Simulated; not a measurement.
Level of theory: DFT PBE, scalar-relativistic, plane waves, PAW. All cells share a 420 eV cutoff and Γ-centred k meshes spaced at most about 0.3 Å⁻¹ (about 0.25 or finer for metals, 2π included). Collinear spin in cells that started with moments and kept them past the coarse steps, no spin elsewhere.

Temperature and zero-point effects are left out. All come from trial cells, and lower structures may exist.

Problem. Which of these relaxed structures of CrB2Mo is the lowest in energy?
1.

```
CELL_PARAMETERS angstrom
5.04315 0.00000 0.00000
0.00000 2.72417 3.14308
0.00000 -2.72417 3.14308
ATOMIC_POSITIONS crystal
Cr 0.25000 0.69643 0.99757
Cr 0.75000 0.99757 0.69643
B 0.57710 0.47873 0.77848
B 0.07710 0.77848 0.47873
B 0.42290 0.77848 0.47873
B 0.92290 0.47873 0.77848
Mo 0.75000 0.53280 0.25857
Mo 0.25000 0.25857 0.53280
```

2.

```
CELL_PARAMETERS angstrom
-2.09331 2.09331 2.69446
2.09331 -2.09331 2.69446
2.09331 2.09331 -2.69446
ATOMIC_POSITIONS crystal
Cr 0.50000 0.50000 0.00000
B 0.08356 0.58356 0.50000
B 0.41644 0.91644 0.50000
Mo 0.00000 0.00000 0.00000
```

3.

```
CELL_PARAMETERS angstrom
3.78085 0.00000 0.00000
-1.89043 3.27432 0.00000
0.00000 0.00000 4.01770
ATOMIC_POSITIONS crystal
Cr 0.33333 0.66667 0.00000
B 0.00000 0.00000 0.50000
B 0.33333 0.66667 0.50000
Mo 0.66667 0.33333 0.50000
```

Solution. 1. It has space group Ama2 (No. 40); the next, 2, with space group I-4m2 (No. 119), lies 0.75 eV/atom higher. Largest moments: 1 0.7 μB, 2 1.2 μB, 3 2.1 μB. Counting B atoms around Cr and Mo (those within 1.25 times the shortest such distance or 1.15 times the sum of covalent radii), the lowest has Cr 6, Mo 6 and the next has Cr 4, Mo 4. The lowest holds B–B chains (shortest 1.74 Å); the next holds B–B pairs (shortest 1.79 Å).

The magnetic state reached may not be the lowest. Cells relaxed within their symmetry can be saddle points. Some structure types and database cells were kept out of the candidates from the start, so a known form may be missing.

Timing: 3 of the runs behind this (PBE cell relaxation; inputs of 4 to 8 atoms) took 94 s to 7.1 min of wall time each, on one thread of Intel Xeon 6975P-C (Granite Rapids). Launch command: `dft run input.yaml --threads 1 --pin off --max-ram 2560MiB --backend cpu --events-out ev --progress --plain --runs-dir out`. The hosts were shared, so the times are rough. The program was a development build.
